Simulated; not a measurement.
The relaxed structure here is a generated cell of Pb: the first start was made by placing the elements on the sites of a structure type, and the end was not matched to a known phase here, so it may be hypothetical. Known forms of Pb include space group No. 225.

One stationary structure of Pb. All values below come from r2SCAN (plane waves to 500 eV, PAW, scalar-relativistic).

```cif
data_Pb2
_chemical_formula_sum 'Pb2'
_space_group_name_H-M_alt 'P 1'
_space_group_IT_number 1
_cell_length_a 4.91596
_cell_length_b 4.91596
_cell_length_c 4.91596
_cell_angle_alpha 60.000
_cell_angle_beta 60.000
_cell_angle_gamma 60.000
loop_
_space_group_symop_operation_xyz
  'x, y, z'
loop_
_atom_site_label
_atom_site_type_symbol
_atom_site_fract_x
_atom_site_fract_y
_atom_site_fract_z
_atom_site_occupancy
Pb1 Pb 0.25000 0.25000 0.25000 1
Pb2 Pb 0.00000 0.00000 0.00000 1
```

Question: Find the space group and the Wyckoff positions (tolerance 0.01 Å).

Answer: Space group Fd-3m, origin choice 1 (No. 227); a = 6.952 Å, b = 6.952 Å, c = 6.952 Å, α = 90.00°, β = 90.00°, γ = 90.00°

```json
[
 {"atom": "Pb", "site": "8b", "symmetry": "-43m", "x": "0.5000", "y": "0.5000", "z": "0.5000"}
]
```

This is the diamond type. The choice between 8a and 8b is only one of origin: shifted by half a cell edge along each axis, the same atoms sit on 8a at (0, 0, 0).

Question: Give the shortest distances between elements (the closest pairs, up to four, under 3.6 Å).

Answer: Pb–Pb 3.01 Å.

| Property | Value |
|---|---|
| Volume per atom | 42.00 Å³ |
| Band gap | no gap (metallic) |
| Density of states at the Fermi level | about 0.34 states/eV/atom (0.05 eV Fermi–Dirac broadening, 12×12×12 k-mesh) |

The run was made without spin polarisation.

The run could not lose the symmetry of its start; a randomly shaken copy of 4 atoms returns to this structure.

All atoms sit on sites fixed by symmetry, so only the cell could relax.
